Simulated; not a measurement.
An input:

Input:
```yaml
crystal:
  lattice:
    - [3.9103292765, 0.0, 0.0]
    - [-1.9551646382, 3.3864444906, 0.0]
    - [0.0, 0.0, 9.8974780159]
  atoms:
    - { symbol: In, position: [0.0, 0.0, 0.4282261718] }
    - { symbol: In, position: [0.0, 0.0, 0.8231994275] }
    - { symbol: Se, position: [0.6666666667, 0.3333333333, 0.6161326899] }
    - { symbol: Se, position: [0.3333333333, 0.6666666667, 0.2900676927] }
    - { symbol: Se, position: [0.6666666667, 0.3333333333, 0.9673640182] }
kpoints:
  mp_grid: { grid: [8, 8, 3] }
hamiltonian:
  xc: r2scan
  dispersion: d4
  pseudopotentials: { paw: { folder: ./paw }, kind: paw }
scf:
  occupations: { method: gaussian, width: 0.01 }
relax:
  f_tol: 0.002
  max_steps: 60
  cell: { stress_tol: 0.008 }
output: { eigenvalues: true }
```

Q: How many symmetry operations and irreducible k-points will the run report?

A: 6 operations, 25 of 192 k-points.

Q: With a cutoff of 500 eV, how many plane waves at Γ?

A: 3319.

It took around 2.2 core-minutes (rough) on shared server cores.

Space group P3m1. The start of the workflow was typed in or built on a structure type; neither database checked (COD, Materials Project) lists it. COD files the formula under space group No. 160, 166, 169, 170. Its standing as an ambient phase is unchecked. The r²SCAN+D4 relaxation kept the symmetry of its start; its stability against distortions is not shown here.

Potentials: the earlier of the program's two PAW sets. The files were generated under PBE; for other functionals the program regenerates the frozen cores, and for LDA and PBEsol the local potential too.

The program is a plane-wave DFT code.
